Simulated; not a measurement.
A scan (energy against volume; even scaling of the relaxed cell, symmetry kept) gave these values. Calculation: PBEsol (plane waves to 420 eV, PAW, scalar-relativistic).

| Quantity | Result |
|---|---|
| Bulk modulus B₀ (third-order Birch-Murnaghan fit) | 147 GPa |
| Pressure derivative B₀′ (fit) | 5.7 |
| Equilibrium volume of the fit | 17.48 Å³/atom |

Problem. Of these crystals, all scanned alike, which one is it?
(A) CdAu₃ (Cu3Au type)
(B) CsSnI₃ (cubic perovskite)
(C) CdTe (zinc blende)
(D) Sc₃SnB (anti-perovskite)

Solution. A, CdAu₃ (Cu3Au type). The others have, for the bulk modulus: Sc3SnB 88.6 GPa, CdTe 41.3 GPa, CsSnI3 18.1 GPa

All were relaxed with their symmetry unable to fall. At this level the bands of Sc3SnB touch or barely overlap. Sc3SnB is run without spin polarisation. Spin-orbit coupling is left out. The relaxation of CdAu3 began in P4/mmm and ended in this group. This is a high-temperature form of CsSnI3. This structure of CdAu3 comes from the Materials Project and wasn't matched to a measured cell, so whether it has been observed is unchecked.

(A scan under strain: stresses follow from slopes of the energy per volume, elastic moduli from its curvatures.)
